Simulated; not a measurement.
According to LDA in a plane-wave PAW code, CdSiN2 in the trigonal phase (R-3m; Cd on 3b, Si on 3a, N on 6c) relaxes to a = 2.878 Å, c = 17.733 Å. Cd has 2 nearest neighbours from 2.03 Å (linear); Si has 6 nearest neighbours from 1.90 Å (octahedral); N has 4 nearest neighbours from 1.90 Å (tetrahedral). Against the elements it lies at -0.43 eV/atom, with no fitted shifts.

Electronic character: metallic (no gap).

An equation-of-state fit gives a bulk modulus of 2000 kbar.

The start of the workflow was typed in or built on a structure type; neither database checked (COD, Materials Project) lists it. Its standing as an ambient phase is unchecked. Symmetry was held in the LDA relaxation; whether a distortion lowers the energy is not shown. The volume moved by -46 % from the start of the relaxation. The references are the lowest solids computed at this level, not always the standard phases (solids in place of the gases). Spin–orbit coupling is left out wherever it is not named.

Potentials: the earlier of the program's two PAW sets. The files were generated under PBE; for other functionals the program regenerates the frozen cores, and for LDA and PBEsol the local potential too.
